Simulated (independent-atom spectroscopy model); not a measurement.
Calculated: specular X-ray reflectivity by Parratt recursion with Névot-Croce roughness and Henke factors; no beam divergence or background; θ is the grazing angle of incidence, not 2θ. Photon energy 17479.3 eV (λ = 0.7093 Å).

Q: A film of GaAs lies on SiO₂ (density 2.2 g/cm³, roughness 0.37 nm). What thickness, density and surface roughness give this curve?

```
θ (°)  log₁₀ R
 0.06    -0.02
 0.07    -0.03
 0.08    -0.03
 0.09    -0.04
  0.1    -0.05
 0.11    -0.06
 0.12    -0.08
 0.13    -0.12
 0.14    -0.25
 0.15    -0.67
 0.16    -0.85
 0.17    -1.23
 0.18    -1.06
 0.19    -1.58
  0.2    -1.61
 0.21    -1.42
 0.22    -1.80
 0.23    -2.16
 0.24    -1.76
 0.25    -1.85
 0.26    -2.42
 0.27    -2.31
 0.28    -2.03
 0.29    -2.21
  0.3    -2.81
 0.31    -2.53
 0.32    -2.28
 0.33    -2.48
 0.34    -3.06
 0.35    -2.77
 0.36    -2.51
 0.37    -2.68
 0.38    -3.24
 0.39    -3.05
  0.4    -2.73
 0.41    -2.83
 0.42    -3.35
 0.43    -3.34
 0.44    -2.94
 0.45    -2.96
 0.46    -3.39
 0.47    -3.64
 0.48    -3.17
 0.49    -3.09
  0.5    -3.41
 0.51    -3.88
 0.52    -3.43
 0.53    -3.24
 0.54    -3.44
 0.55    -3.98
```

A: The curve was made with thickness 45.7 nm, density 4.99 g/cm³ and roughness 0.21 nm. In a fit the fringe spacing fixes the thickness, the fringe contrast, and the critical angle where the film's is the higher one, the density, and the decay at high angle the roughness. Three successive clear minima on this grid, from 0.42° to 0.51°, give λ/(2Δsin θ) ≈ 45 nm without a refraction correction.
